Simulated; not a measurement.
CmSb (NiAs-type structure)

Level of theory: DFT, PBE with spin–orbit coupling, two-component spinors; plane waves to 420 eV with PAW datasets, Γ-centred 10×10×6 mesh, 0.05 eV Gaussian smearing; PAW files: the program's generated set soft_2.

```xyz
4
Lattice="4.4323 0.0000 0.0000 -2.2161 3.8385 0.0000 0.0000 0.0000 7.6290" Properties=species:S:1:pos:R:3 pbc="T T T"
Cm    0.0000    0.0000    0.0000
Cm    0.0000    0.0000    3.8145
Sb    0.0000    2.5590    1.9072
Sb    2.2161    1.2795    5.7217
```

This is a trial structure: such lanthanide and actinide compounds mostly take the rock-salt structure.

Starting moments: Cm 7.0 μB on each such atom, all parallel. Spin axis [001] (Cartesian).

The run ends ferromagnetic, with site spin moments Cm 5.86 μB.

The pressure at this geometry is -0.8 GPa.

Task: Which orbitals carry the states at the Fermi level, and how many states are there?

Result: Within 0.1 eV of it: Cm 6d 44 %, Sb 5p 43 %, Cm 5f 11 % (shares among the projected shells). The density of states at the Fermi level is about 0.47 states/eV per cell, averaged over 0.3 eV.

Density of states (tetrahedra, averaged over 0.4 eV; states/eV per cell of 4 atoms; energy in eV from the Fermi level; projections on Löwdin-orthogonalised atomic orbitals, summed over sites):

```
    E  total  Cm 5f j=7/2  Cm 5f j=5/2  Sb 5p  Cm 6d  Cm 7s
-4.45    0.0          0.0          0.0    0.0    0.0    0.0
-4.05    0.5          0.0          0.0    0.2    0.1    0.1
-3.65    2.7          0.2          0.7    1.0    0.4    0.4
-3.25   13.7          1.9          9.2    1.5    0.5    0.4
-2.85   13.7          4.4          6.4    1.8    0.7    0.4
-2.45    9.0          4.2          2.3    1.5    0.7    0.2
-2.05    6.4          4.3          0.2    1.1    0.6    0.1
-1.65    6.1          0.5          0.2    3.4    1.8    0.1
-1.25    6.5          0.4          0.2    3.7    2.0    0.1
-0.85    4.6          0.3          0.1    2.7    1.2    0.0
-0.45    1.5          0.1          0.1    0.7    0.6    0.0
-0.05    0.5          0.0          0.0    0.2    0.2    0.0
 0.35    5.2          1.3          2.8    0.2    0.8    0.0
 0.75   13.0          6.2          4.4    0.2    1.8    0.1
 1.15   11.1          6.9          2.2    0.2    1.5    0.1
 1.55   10.4          7.5          0.6    0.2    1.9    0.1
 1.95    3.6          0.9          0.1    0.3    2.0    0.1
 2.35    3.4          0.2          0.1    0.3    2.4    0.2
```

Formal charges Cm³⁺, Sb³⁻ leave Cm³⁺ with an open 5f⁷ shell. The run still finds no gap: within 0.1 eV of the Fermi level the projected states are 44 % Cm 6d, 43 % Sb 5p, 11 % Cm 5f.

Of the 7.16 f electrons on Cm, 3.91 have j = 5/2 and 3.25 have j = 7/2, a share of 55 % in j = 5/2. Without spin–orbit coupling the share would be 6/14 = 43 %, in the jj limit 84 %, so the shell stands 29 % of the way to jj coupling; exchange, which aligns spins across both levels, holds it back.

Hund's first rule gives Cm³⁺ with 7 f electrons 7 unpaired spins, a spin moment of 7 μB; the run has 5.86 μB on Cm (Gaussian weights of 0.5 Å) and 7.16 f electrons on orthogonalised orbitals. The shortfall comes from mixing of f with neighbours' states, from spin–orbit coupling, which mixes the spin channels, and from the narrow weights.

Without a U the 5f levels of Cm lie too near the Fermi level, so their share of the states there, and what hangs on it, is overstated. Site moments are of spin, integrated over Gaussian weights of 0.5 Å, which gives about a tenth less on f atoms than spheres do.

The open shells may stand above their lowest state.

On the Cm 5f shell the spin moment is 6.46 μB and the orbital moment 0.25 μB, parallel to it, 6.71 μB net (projected on atomic orbitals, along the moments' axis).

Time and hardware: of two timed runs behind this (inputs of 4 atoms), the shorter took 2.2 min of wall time and the longer 3.9 min, on 2 threads (processor not recorded). Of these: PBE single point with spin-orbit coupling, 3.9 min. The program was a development build.
